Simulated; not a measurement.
Input:

Starting cell, CsSnBr3 (cubic perovskite):

```
CsSnBr3
1.0
    5.76451     0.00000     0.00000
    0.00000     5.76451     0.00000
    0.00000     0.00000     5.76451
Cs Sn Br
1 1 3
Direct
  0.00000   0.00000   0.00000
  0.50000   0.50000   0.50000
  0.00000   0.50000   0.50000
  0.50000   0.50000   0.00000
  0.50000   0.00000   0.50000
```

In this cell atom 5 (Br, nearest neighbour Sn at 2.882 Å; its periodic images, 5.8 Å or more away, move with it) is moved by s along Cartesian z, unit vector (0.000, 0.000, 1.000); all other atoms and the cell stay fixed.

The numbers are results of PBEsol (plane waves to 420 eV, PAW, scalar-relativistic), not measurements. k mesh 5×5×5 (Γ-centred), Fermi-Dirac smearing 0.05 eV. The energy includes the smearing's −TS. On this mesh the relaxed cell isn't quite at rest: it carries a pressure of -0.1 GPa (compression positive) at the zero of the scan. CsSnBr3 was placed on the cubic-perovskite prototype, the phase it takes from about room temperature upwards; on cooling it distorts to lower symmetry. CsSnBr3 was relaxed with its symmetry unable to fall. ΔE is measured from the undisplaced structure.

The scan covers s from -0.290 to 0.290 Å in 11 points.

Task: Is this a single well or a double well?

Result: A single well with its minimum at or next to zero displacement.

Task: Is the energy the same for equal positive and negative displacements?

Result: Even: the same for both signs. With its periodic images moving along, the atom's site symmetry in this cell is 4/mmm.

Task: What is the force constant k = d²E/ds² of this move at s = 0?

Result: 0.39 eV/Å².

(For displaced atoms, the force is minus the slope of the energy, and its curvature is a force constant, which sets phonon frequencies.)
